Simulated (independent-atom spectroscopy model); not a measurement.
# X-ray reflectivity of SrTiO₃ / ZrO₂ / SiC

Model calculation of the specular X-ray reflectivity by Parratt recursion with Névot-Croce roughness and Henke factors; no beam divergence or background; θ is the grazing angle of incidence, not 2θ. Photon energy 10000 eV; layers from the top.

```tsv
layer	density (g/cm³)	thickness (nm)	roughness of its top (nm)
SrTiO₃	5.1	43.7	0.78
ZrO₂	5.59	11.8	0.71
SiC	3.21	substrate	0.41
```

| θ (°) | log₁₀ R |
| --- | --- |
| 0.06 | -0.01 |
| 0.07 | -0.01 |
| 0.08 | -0.01 |
| 0.09 | -0.01 |
| 0.1 | -0.01 |
| 0.11 | -0.01 |
| 0.12 | -0.02 |
| 0.13 | -0.02 |
| 0.14 | -0.02 |
| 0.15 | -0.02 |
| 0.16 | -0.02 |
| 0.17 | -0.03 |
| 0.18 | -0.03 |
| 0.19 | -0.03 |
| 0.2 | -0.04 |
| 0.21 | -0.04 |
| 0.22 | -0.05 |
| 0.23 | -0.06 |
| 0.24 | -0.09 |
| 0.25 | -0.16 |
| 0.26 | -0.63 |
| 0.27 | -0.47 |
| 0.28 | -1.06 |
| 0.29 | -1.00 |
| 0.3 | -0.79 |
| 0.31 | -1.13 |
| 0.32 | -1.81 |
| 0.33 | -1.32 |
| 0.34 | -1.19 |
| 0.35 | -1.44 |
| 0.36 | -1.95 |
| 0.37 | -1.82 |
| 0.38 | -1.59 |
| 0.39 | -1.65 |
| 0.4 | -1.98 |
| 0.41 | -2.26 |
| 0.42 | -2.00 |
| 0.43 | -1.85 |
| 0.44 | -1.95 |
| 0.45 | -2.31 |
| 0.46 | -2.69 |
| 0.47 | -2.33 |
| 0.48 | -2.08 |
| 0.49 | -2.09 |
| 0.5 | -2.34 |
| 0.51 | -2.90 |
| 0.52 | -2.95 |
| 0.53 | -2.48 |
| 0.54 | -2.31 |
| 0.55 | -2.37 |
| 0.56 | -2.68 |
| 0.57 | -3.24 |
| 0.58 | -3.11 |
| 0.59 | -2.71 |
| 0.6 | -2.59 |
| 0.61 | -2.70 |
| 0.62 | -3.03 |
| 0.63 | -3.44 |
| 0.64 | -3.20 |
| 0.65 | -2.92 |

The reflectivity stays below one half from 0.26° on. Away from its ends the grid shows 9 minima deeper than 0.02 in log₁₀ R, and log₁₀ R is -2.9 at 0.65°.
